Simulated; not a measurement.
**What settings do to one calculation: Sc started on a Zr site next to an O vacancy in cubic perovskite BaZrO3, 39 atoms, charge +2**

unnamed code (PAW, plane waves), atoms fixed. The base input:

```yaml
crystal:
  lattice:
    - [8.361961, 0.000000, 0.000000]
    - [0.000000, 8.361961, 0.000000]
    - [0.000000, 0.000000, 8.361961]
  atoms:
    - { symbol: Ba, position: [0.991134, 0.010384, 0.006531] }
    - { symbol: Ba, position: [0.996319, 0.998799, 0.497146] }
    - { symbol: Ba, position: [0.000460, 0.516983, 0.001144] }
    - { symbol: Ba, position: [0.992474, 0.498704, 0.496152] }
    - { symbol: Ba, position: [0.492172, 0.988396, 0.999799] }
    - { symbol: Ba, position: [0.492472, 0.992740, 0.500022] }
    - { symbol: Ba, position: [0.484267, 0.485433, 0.998286] }
    - { symbol: Ba, position: [0.503200, 0.514722, 0.508868] }
    - { symbol: Sc, position: [0.253274, 0.262628, 0.255747], spin: 1 }
    - { symbol: Zr, position: [0.265291, 0.234137, 0.766904] }
    - { symbol: Zr, position: [0.252465, 0.748968, 0.246076] }
    - { symbol: Zr, position: [0.256442, 0.745368, 0.757260] }
    - { symbol: Zr, position: [0.751240, 0.251317, 0.245718] }
    - { symbol: Zr, position: [0.750377, 0.250653, 0.752737] }
    - { symbol: Zr, position: [0.747426, 0.750009, 0.260951] }
    - { symbol: Zr, position: [0.749464, 0.749605, 0.747908] }
    - { symbol: O, position: [0.255137, 0.246198, 0.505723] }
    - { symbol: O, position: [0.253582, 0.745694, 0.013950] }
    - { symbol: O, position: [0.242577, 0.756659, 0.508680] }
    - { symbol: O, position: [0.752758, 0.242261, 0.000766] }
    - { symbol: O, position: [0.758337, 0.247218, 0.513874] }
    - { symbol: O, position: [0.732183, 0.747596, 0.999790] }
    - { symbol: O, position: [0.761467, 0.752154, 0.505968] }
    - { symbol: O, position: [0.996046, 0.232195, 0.260128] }
    - { symbol: O, position: [0.008642, 0.260172, 0.772055] }
    - { symbol: O, position: [0.009438, 0.748936, 0.259705] }
    - { symbol: O, position: [0.996273, 0.756850, 0.745308] }
    - { symbol: O, position: [0.501561, 0.255174, 0.246172] }
    - { symbol: O, position: [0.508691, 0.255058, 0.731463] }
    - { symbol: O, position: [0.503902, 0.764879, 0.250441] }
    - { symbol: O, position: [0.499423, 0.751874, 0.754403] }
    - { symbol: O, position: [0.253347, 0.012070, 0.251151] }
    - { symbol: O, position: [0.258204, 0.005396, 0.744249] }
    - { symbol: O, position: [0.252283, 0.499878, 0.236228] }
    - { symbol: O, position: [0.263334, 0.505148, 0.748153] }
    - { symbol: O, position: [0.760075, 0.997565, 0.244434] }
    - { symbol: O, position: [0.749778, 0.005253, 0.746285] }
    - { symbol: O, position: [0.759944, 0.500313, 0.254947] }
    - { symbol: O, position: [0.742346, 0.496618, 0.746109] }
  symmetry: { detect: false }
kpoints:
  mp_grid: { grid: [1, 1, 1], shift: [0.25, 0.25, 0.25] }
hamiltonian:
  xc: pbesol
total_charge: 2
magnetization:
  spin_polarized: true
scf:
  occupations: { method: fermi_dirac, width: 0.01 }
output:
  forces: true
  eigenvalues: true
  populations: true
  charged_corrections: { epsilon: 40 }
  eigenstates: { kpoints: [[0.25, 0.25, 0.25]], e_range: [-6.0, 6.0], localisation: true }
```

Command:

```sh
dft run in.yaml --threads 2 --pin off --max-ram 20900MiB --runs-dir r --events-out ev --progress --plain
```

It converged in 23 iterations and 78 s of wall time on 2 threads of an EPYC 7R13 processor, on a host shared with other runs; peak host memory 1.8 GiB; largest force component 6.14 eV/Å. The cutoff was the default, 420 eV. The base isn't a converged reference: it has few k points, and its atoms are unrelaxed. Each run below changes the keys shown and caps the iterations.

```csv
run,changed,ending,iterations,free energy less the base (meV per atom),rms change of forces (eV/Å),change of pressure (GPa),"wall time (s, shared host)"
1,"ecutwfc 180 eV, max_iter 100, total_charge 0",converged,14,other zero,1.316,–,13 CPU
2,"xc_grid 3 (2 is the default), ecutwfc 480 eV, dr2_threshold 1e-12, max_iter 50",converged,30,-3.5,0.002,–,65 CPU
3,"max_iter 80, k points a 2×2×2 mesh centred on Γ",converged,42,-0.3,0.083,–,30 GPU
4,"ecutwfc 300 eV, n_extra_bands 1, max_iter 90",converged,32,290.2,0.104,–,28 CPU
5,"accuracy high, dr2_threshold 0.0001, max_iter 50, k points the single k point (½, ½, ½)",converged,19,-58.0,0.258,–,19 CPU
6,"xc_grid 1 (2 is the default), max_iter 50",converged,22,0.0,0.001,–,37 CPU
```

«Other zero»: another functional, charge or dispersion term moves the zero of energy, so the difference says nothing of accuracy.

**Question.** Which changes leave the result alone, and which of the same physical model moves the forces most?

**Answer.** The forces move by under 0.002 eV/Å in runs 2, 6. Run 5 (accuracy high, dr2_threshold 0.0001, max_iter 50, k points the single k point (½, ½, ½)) moves them most among the runs with the same functional, charge and dispersion term, by 0.258 eV/Å.
